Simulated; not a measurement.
# What settings do to one calculation: Ge started on an O site in rutile TiO2, 12 atoms, charge 0

unnamed code (PAW, plane waves), atoms fixed. The base input:

```yaml
crystal:
  lattice:
    - [4.591414, 0.000000, 0.000000]
    - [0.000000, 4.591414, 0.000000]
    - [0.000000, 0.000000, 5.877742]
  atoms:
    - { symbol: Ti, position: [0.004845, 0.003078, 0.997700] }
    - { symbol: Ti, position: [0.998071, 0.994756, 0.504290] }
    - { symbol: Ti, position: [0.491621, 0.499917, 0.250708] }
    - { symbol: Ti, position: [0.498454, 0.501452, 0.750196] }
    - { symbol: O, position: [0.301522, 0.298048, 0.000479] }
    - { symbol: O, position: [0.695778, 0.694254, 0.000788] }
    - { symbol: O, position: [0.696990, 0.692965, 0.495946] }
    - { symbol: O, position: [0.198942, 0.810022, 0.249302] }
    - { symbol: O, position: [0.203558, 0.807058, 0.747076] }
    - { symbol: O, position: [0.806841, 0.195604, 0.251374] }
    - { symbol: O, position: [0.802187, 0.199385, 0.749909] }
    - { symbol: Ge, position: [0.304079, 0.314775, 0.502452] }
kpoints:
  mp_grid: { grid: [2, 2, 2], shift: [0.5, 0.5, 0.5] }
hamiltonian:
  xc: pbesol
scf:
  occupations: { method: fermi_dirac, width: 0.01 }
output:
  forces: true
  eigenvalues: true
  stress: true
  populations: true
```

Command:

```sh
dft run in.yaml --threads 8 --pin off --max-ram 13300MiB --runs-dir r --events-out ev --progress --plain
```

It converged in 10 iterations and 0.5 s of wall time on 8 threads of an EPYC 9R45 processor, on a host shared with other runs; peak host memory 0.53 GiB; largest force component 11.24 eV/Å, pressure 36.56 GPa. The cutoff was the default, 420 eV. The base isn't a converged reference: it has few k points, and its atoms are unrelaxed, some of them close together. Each run below changes the keys shown and caps the iterations.

```tsv
run	changed	ending	iterations	free energy less the base (meV per atom)	rms change of forces (eV/Å)	change of pressure (GPa)	wall time (s, shared host)
1	ecutwfc 480 eV, n_extra_bands 1, max_iter 70	converged	11	-3.5	0.002	-0.01	0.5 CPU
2	max_iter 90, k points a 2×2×1 mesh centred on Γ	converged	10	73.7	1.020	0.91	0.4 CPU
3	xc_grid 2 (2 is the default), xc pbe, max_iter 70	converged	11	other zero	0.097	7.96	0.4 CPU
4	initial_magnetization 1, n_extra_bands 60, max_iter 50	converged	26	-0.2	0.075	-0.16	3.7 CPU
5	xc r2scan, ecutwfc 300 eV, max_iter 90	converged	11	other zero	0.283	2.52	0.7 CPU
6	mixing beta 0.2, occupations methfessel_paxton, xc_grid 2 (2 is the default), max_iter 80	converged	11	0.0	0.006	0.01	0.4 CPU
7	ecutrho_ratio 2, dispersion rvv10, max_iter 60, k points a 2×2×2 mesh centred on Γ	refused	–	–	–	–	–
8	n_extra_bands 60, max_iter 90	converged	9	0.0	0.000	0.00	0.6 CPU
```

«Other zero»: another functional, charge or dispersion term moves the zero of energy, so the difference says nothing of accuracy.

Problem. Which changes leave the result alone, and which of the same physical model moves the forces most?

Solution. The forces move by under 0.002 eV/Å in run 8. Run 2 (max_iter 90, k points a 2×2×1 mesh centred on Γ) moves them most among the runs with the same functional, charge and dispersion term, by 1.020 eV/Å.

Problem. Why did some runs give no result?

Solution. - run 7: inconsistent input (hamiltonian.dispersion, hamiltonian.xc): `dispersion: rvv10` has no transferable b for PBE exchange — Sabatini et al. (2013) fitted b=6.3 to rPW86, and the PBE refits of Peng & Perdew (2017) are task-dependent (b=6.6 S22 / b=10.0 layered). …
